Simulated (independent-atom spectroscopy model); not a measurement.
Simulated for a thin specimen: atoms × partial cross section (first Born approximation, Dirac-Hartree-Slater continuum), single scattering, no white lines or giant resonances. Listed are K, p, d and f edges from 35 to 3200 eV; where a pair is split by more than 0.35 of the window only the lower edge is given, and overlap of windows is ignored. Conditions: 200 keV beam, collection semi-angle 50 mrad, window 200 eV.

Q: Every element of the compound shows at least one peak. Which elements are present, and in what ratio?

```
edge (eV)  relative intensity
      112               100.0
      399                 3.8
```

In this model the signal per atom, relative to the largest, is 1.00 for the peak at 112, 0.500 for the peak at 399.

A: ScBe₁₃. Assignments: 112 Be K, 399 Sc L2,3. Intensity over signal per atom gives Be 100.0/1.00 ≈ 100, Sc 3.8/0.500 ≈ 7.7, in the ratio 13 : 1.
